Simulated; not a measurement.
**Is this Sn5Ge2Se stable against decomposition?**

Theory: DFT PBE, scalar-relativistic, plane waves, PAW. All cells share a 420 eV cutoff and Γ-centred k meshes spaced about 0.3 Å⁻¹ or finer (0.25 for metals, 2π included). No spin polarisation.

Formation energies are uncorrected and refer to the elements' standard structures at the same level. The references include grey tin.

Temperature and zero-point effects are left out. Weakly bound directions are ill-defined at this level, which has no dispersion term (SnSe Pnma). The reference form of Se is held partly by dispersion forces, which this level lacks.

The competitors are the elements and 11 reference phases of this chemical system (from databases or known types, among them Ge4Se9, GeSe, GeSe2, Sn2Ge, Sn3Ge, Sn3Se, SnGe, SnGe2), relaxed at the same level; other known phases may be missing.

The candidate was reached from: a cell proposed by chemical analogy.

```cif
data_structure
_symmetry_space_group_name_H-M 'R-3m:H'
_symmetry_Int_Tables_number 166
_cell_length_a 4.1668
_cell_length_b 4.1668
_cell_length_c 42.1969
_cell_angle_alpha 90.000
_cell_angle_beta 90.000
_cell_angle_gamma 120.000
_cell_volume 634.47
loop_
_atom_site_label
_atom_site_type_symbol
_atom_site_symmetry_multiplicity
_atom_site_Wyckoff_symbol
_atom_site_fract_x
_atom_site_fract_y
_atom_site_fract_z
_atom_site_occupancy
Sn1 Sn 6 c 0.66667 0.33333 0.70970 1
Sn2 Sn 6 c 0.33333 0.66667 0.78440 1
Sn3 Sn 3 b 0.66667 0.33333 0.83333 1
Ge1 Ge 6 c 0.00000 0.00000 0.75053 1
Se1 Se 3 a 0.00000 0.00000 0.00000 1
```

**Question.** Where does it stand against these competitors?

**Answer.** Not stable. Its formation energy is 0.012 eV/atom. The lowest competing mixture at this composition is this:

| phase | space group | source | share of atoms | ΔE_f (eV/atom) |
| --- | --- | --- | --- | --- |
| Sn | - | element | 0.5000 | 0.000 |
| Ge | - | element | 0.2500 | -0.0032 |
| SnSe | Pnma (No. 62) | COD | 0.2500 | -0.439 |

The lowest database cell of Ge (-0.0032) lies slightly below the reference, hence the non-zero entry.

The mixture lies at -0.111 eV/atom, and the candidate lies 123 meV/atom above it (122 meV/atom from unrounded values). The candidate matches no cell in the subsets of the Crystallography Open Database and the Materials Project at hand. It is metastable at best. Phonons aren't part of this comparison.
